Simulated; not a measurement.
Problem. Each is relaxed and computed with PBE in a plane-wave PAW code. Which is the only metal?
(A) SiC, P6_222 (Si on 3d, C on 3c)
(B) MnSi, P2_13 (Mn on 4a, Si on 4a)
(C) SiO2, P4_12_12 (Si on 4a, O on 8b)
(D) Si3N4, Fd-3m (Si on 16c, Si on 8b, N on 32e)

Solution. B, MnSi, P2_13 (Mn on 4a, Si on 4a). MnSi: metal; SiC: gap 0.87 eV (indirect); SiO2: gap 5.51 eV (direct); Si3N4: gap 3.34 eV (indirect). Spin orders computed, not proven ground states: MnSi, P2_13 (Mn on 4a, Si on 4a) ferromagnetic. Constructed cells (a structure type filled with these elements, in neither database checked): SiC, P6_222 (Si on 3d, C on 3c). Not the usual ambient phases: SiC, P6_222 (Si on 3d, C on 3c); SiO2, P4_12_12 (α-cristobalite, metastable against quartz); Si3N4, Fd-3m (the high-pressure spinel phase). All cells were relaxed under the symmetry of their starts (and spin orders); stability against distortions was not tested throughout.

Potentials: the later of the program's two PAW sets.
